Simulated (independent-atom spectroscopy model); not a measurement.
**X-ray reflectivity of Nb / Si**

Calculated: specular X-ray reflectivity by Parratt recursion with Névot-Croce roughness and Henke factors; no beam divergence or background; θ is the grazing angle of incidence, not 2θ. Photon energy 10000 eV; layers from the top.

```
layer  density (g/cm³)  thickness (nm)  roughness of its top (nm)
   Nb             8.31            1.97                       0.66
   Si             2.33       substrate                       0.66
```

```
θ (°)  log₁₀ R
  0.1    -0.02
 0.15    -0.03
  0.2    -0.52
 0.25    -0.91
  0.3    -1.16
 0.35    -1.36
  0.4    -1.53
 0.45    -1.69
  0.5    -1.84
 0.55    -1.98
  0.6    -2.12
 0.65    -2.26
  0.7    -2.40
 0.75    -2.54
  0.8    -2.68
 0.85    -2.82
  0.9    -2.97
 0.95    -3.12
    1    -3.28
 1.05    -3.44
  1.1    -3.60
 1.15    -3.77
  1.2    -3.95
 1.25    -4.14
  1.3    -4.33
 1.35    -4.53
  1.4    -4.75
 1.45    -4.98
  1.5    -5.22
 1.55    -5.48
  1.6    -5.76
 1.65    -6.07
  1.7    -6.40
 1.75    -6.75
  1.8    -7.07
 1.85    -7.26
  1.9    -7.29
 1.95    -7.25
    2    -7.23
 2.05    -7.23
  2.1    -7.25
 2.15    -7.30
  2.2    -7.37
 2.25    -7.46
  2.3    -7.56
 2.35    -7.67
  2.4    -7.80
 2.45    -7.93
  2.5    -8.08
 2.55    -8.24
  2.6    -8.40
 2.65    -8.58
  2.7    -8.76
 2.75    -8.96
```

The reflectivity stays below one half from 0.2° on. Away from its ends the grid shows 1 minimum deeper than 0.02 in log₁₀ R, and log₁₀ R is -9.0 at 2.75°.
